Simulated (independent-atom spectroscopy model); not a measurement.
**X-ray reflectivity of Ga₂O₃ / MgF₂ / BN / SiC**

Model calculation of the specular X-ray reflectivity by Parratt recursion with Névot-Croce roughness and Henke factors; no beam divergence or background; θ is the grazing angle of incidence, not 2θ. Photon energy 8047.8 eV; layers from the top.

```csv
layer,density (g/cm³),thickness (nm),roughness of its top (nm)
Ga₂O₃,5.84,15.9,0.92
MgF₂,3.01,45.6,0.81
BN,1.94,44.6,0.26
SiC,3.21,substrate,0.23
```

(θ (°), log₁₀ R): (0.060, 0.00), (0.070, 0.00), (0.080, 0.00), (0.090, -0.01), (0.100, -0.01), (0.110, -0.01), (0.120, -0.01), (0.130, -0.01), (0.140, -0.01), (0.150, -0.01), (0.160, -0.01), (0.170, -0.01), (0.180, -0.01), (0.190, -0.01), (0.200, -0.01), (0.210, -0.02), (0.220, -0.02), (0.230, -0.02), (0.240, -0.02), (0.250, -0.02), (0.260, -0.07), (0.270, -0.04), (0.280, -0.06), (0.290, -0.06), (0.300, -0.11), (0.310, -0.13), (0.320, -0.11), (0.330, -0.19), (0.340, -0.31), (0.350, -0.33), (0.360, -0.45), (0.370, -0.61), (0.380, -0.63), (0.390, -0.86), (0.400, -1.57), (0.410, -1.46), (0.420, -1.44), (0.430, -2.10), (0.440, -2.05), (0.450, -1.90)

The reflectivity stays below one half from 0.34° on. Away from its ends the grid shows 3 minima deeper than 0.02 in log₁₀ R, and log₁₀ R is -1.9 at 0.45°.
